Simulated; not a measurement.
YbTl$_{3}$ (Cu3Au type, Pm-3m) under volume change, r²SCAN (plane waves, PAW), scaled uniformly.

```tsv
V (Å³/atom)	E − E(relaxed) (meV/atom)	P (GPa)
24.611	33.6	4.90
25.423	___	___
26.234	___	___
27.046	0.0	0.00
27.857	2.8	-1.09
28.668	10.7	-1.98
29.480	22.7	-2.74
```

### Question
What belongs in the gaps?

### Answer

- 25.423, E − E(relaxed) (meV/atom): 13.9
- 25.423, P (GPa): 2.94
- 26.234, E − E(relaxed) (meV/atom): 3.3
- 26.234, P (GPa): 1.33

### Question
What does a third-order Birch–Murnaghan fit give for V₀, B₀ and B′?

### Answer
V₀ = 27.05 Å³/atom, B₀ = 40.1 GPa, B′ = 5.5.

The workflow started from an entry of the Crystallography Open Database (COD). Its standing as an ambient phase is unchecked. The cell was relaxed with r²SCAN under the symmetry of its start; its stability against distortions is not shown here. The workflow began spin-polarised and lost its moments. The results are for this non-magnetic state. The cell holds one Yb atom, so antiferromagnetic order between Yb atoms was not tried. The 4f shell is in the valence. No Hubbard U is applied. Scalar-relativistic: spin–orbit coupling is off unless named, which matters more the heavier the elements.

Potentials: the later of the program's two PAW sets.
